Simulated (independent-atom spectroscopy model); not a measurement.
**X-ray reflectivity of CeO₂ / GaAs**

Calculated: specular X-ray reflectivity by Parratt recursion with Névot-Croce roughness and Henke factors; no beam divergence or background; θ is the grazing angle of incidence, not 2θ. Photon energy 6930.3 eV; layers from the top.

```csv
layer,density (g/cm³),thickness (nm),roughness of its top (nm)
CeO₂,6.67,4.53,0.62
GaAs,5.32,substrate,0.3
```

(θ (°), log₁₀ R): (0.100, -0.04), (0.150, -0.06), (0.200, -0.09), (0.250, -0.12), (0.300, -0.17), (0.350, -0.30), (0.400, -0.89), (0.450, -1.18), (0.500, -1.38), (0.550, -1.55), (0.600, -1.70), (0.650, -1.85), (0.700, -1.99), (0.750, -2.14), (0.800, -2.28), (0.850, -2.43), (0.900, -2.59), (0.950, -2.75), (1.000, -2.92), (1.050, -3.09), (1.100, -3.27), (1.150, -3.46), (1.200, -3.64), (1.250, -3.80), (1.300, -3.94), (1.350, -4.03), (1.400, -4.08), (1.450, -4.11), (1.500, -4.12), (1.550, -4.13), (1.600, -4.15), (1.650, -4.18), (1.700, -4.21), (1.750, -4.27), (1.800, -4.33), (1.850, -4.41), (1.900, -4.50), (1.950, -4.60), (2.000, -4.72), (2.050, -4.86)

The reflectivity stays below one half from 0.35° on. Away from its ends the grid shows no minima deeper than 0.02 in log₁₀ R, and log₁₀ R is -4.9 at 2.05°.
